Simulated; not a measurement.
Q: ZnCu2GeS4 in space group I-4 (No. 82; Pearson symbol tI16) is relaxed with the unnamed program at the HSE06 level (PAW). What lattice parameters of the conventional cell result?

A: a = 5.356 Å, c = 10.559 Å.

Q: Give the free coordinates with the occupied sites.

A: In one choice of origin and axes:

| atom | site | symmetry | x | y | z |
|---|---|---|---|---|---|
| Cu | 2a | -4.. | 0.0000 | 0.0000 | 0.0000 |
| Cu | 2c | -4.. | 0.0000 | 0.5000 | 0.2500 |
| Zn | 2d | -4.. | 0.5000 | 0.0000 | 0.2500 |
| Ge | 2b | -4.. | 0.0000 | 0.0000 | 0.5000 |
| S | 8g | 1 | 0.2396 | 0.2444 | 0.3780 |

Q: Is it a metal or does it have a gap at this level?

A: A gap of 2.00 eV, direct.

Symmetry was held in the HSE06 relaxation. The run is not spin-polarised. The hybrid was solved on a coarse mesh, the path and, where they were found, the r²SCAN edge points; its band edges are the extreme levels among these. Scalar-relativistic: spin–orbit coupling is off unless named, which matters more the heavier the elements.

Potentials: the later of the program's two PAW sets.
